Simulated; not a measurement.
According to r²SCAN (plane waves, PAW), GdNi5 in the hexagonal phase (P6/mmm; Ni on 2c, Gd on 1a, Ni on 3g) relaxes to a = 4.862 Å, c = 3.917 Å. Its formation energy from the elements is -0.28 eV/atom, with no fitted shifts.

Electronic character: metallic (no gap). The magnetic state found is ferromagnetic. The net moment is 0.87 μB per atom.

The workflow started from an entry of the Crystallography Open Database (COD). Whether it is the stable phase at ambient conditions was not checked. Symmetry was held in the r²SCAN relaxation; its stability against distortions is not shown here. Spin order of the final state: ferromagnetic, the only order run, not a proven ground state. The 4f shell is in the valence, and the state reached may lie above the lowest one. Other orbital occupations within this spin state were not tried. No Hubbard U is applied. Axis ratios of metals converge slowly with the k-mesh, so a and c are less sure than the volume. The references are the lowest solids computed at this level, not always the standard phases. Scalar-relativistic: spin–orbit coupling is off unless named, which matters more the heavier the elements.

Potentials: the later of the program's two PAW sets.
